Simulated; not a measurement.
Ru$_{3}$W:
```
CELL_PARAMETERS angstrom
      3.81728     0.00000     0.00000
      0.00000     3.81728     0.00000
      0.00000     0.00000     3.81728
ATOMIC_POSITIONS crystal
  Ru 0.00000 0.50000 0.50000
  Ru 0.50000 0.50000 0.00000
  Ru 0.50000 0.00000 0.50000
  W  0.00000 0.00000 0.00000
```

Relaxed with PBEsol. Special points in fractions of this cell's reciprocal vectors: Γ (0.000, 0.000, 0.000); X (0.000, 0.500, 0.000); M (0.500, 0.500, 0.000); R (0.500, 0.500, 0.500).

### Question
List the band energies nearest the Fermi level at these points for PBEsol with spin–orbit coupling (plane waves, PAW).

### Answer
In eV from the Fermi level; about four levels below and three above (degenerate sets whole), none deeper than 8.9 eV; points with the same levels are listed once.

| k | below | above |
|---|---|---|
| Γ | -2.27 -2.27 -2.27 -2.27 -2.01 -2.01 | 0.36 0.36 0.36 0.36 |
| X | -0.50 -0.50 -0.45 -0.45 | 0.37 0.37 0.69 0.69 |
| M | -0.23 -0.23 -0.10 -0.10 | 0.70 0.70 1.12 1.12 |
| R | -1.96 -1.96 -1.96 -1.96 | 0.47 0.47 0.99 0.99 |

Space group Pm-3m (Cu3Au type). A made-up cell: these elements were put on the sites of a structure type; neither database checked (COD, Materials Project) lists it. Its standing as an ambient phase is unchecked. The PBEsol relaxation kept the symmetry of its start; whether a distortion lowers the energy is not shown. No spin polarisation was allowed.

Potentials: the earlier of the program's two PAW sets. The files were generated under PBE; for other functionals the program regenerates the frozen cores, and for LDA and PBEsol the local potential too.
